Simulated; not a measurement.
A starting guess for ZrIr:

```yaml
crystal:
  lattice:
    - [0.00000, 2.65278, 2.65278]
    - [2.65278, 0.00000, 2.65278]
    - [2.65278, 2.65278, 0.00000]
  atoms:
    - { symbol: Ir, position: [0.00000, 0.00000, 0.00000] }
    - { symbol: Zr, position: [0.50000, 0.50000, 0.50000] }
```

What pressure does plane-wave PAW PBE find here?

12.3 GPa.

Cell and atoms are relaxed under the start's symmetry. What changes?

The volume grows by 7.1 % and the energy changes by -48 meV/atom; space group Fm-3m. Structure at the end of this first relaxation, on an 11×11×11 k-mesh:
```yaml
crystal:
  lattice:
    - [0.00000, 2.71425, 2.71425]
    - [2.71425, 0.00000, 2.71425]
    - [2.71425, 2.71425, 0.00000]
  atoms:
    - { symbol: Ir, position: [0.00000, 0.00000, 0.00000] }
    - { symbol: Zr, position: [0.50000, 0.50000, 0.50000] }
```

The start of the workflow was typed in or built on a structure type; neither database checked (COD, Materials Project) lists it. COD files the formula under space group No. 221. Whether it is the stable phase at ambient conditions was not checked. Symmetry was held in the PBE relaxation; whether a distortion lowers the energy is not shown. The run is not spin-polarised. Scalar-relativistic: spin–orbit coupling is off unless named, which matters more the heavier the elements.

Potentials: the later of the program's two PAW sets.
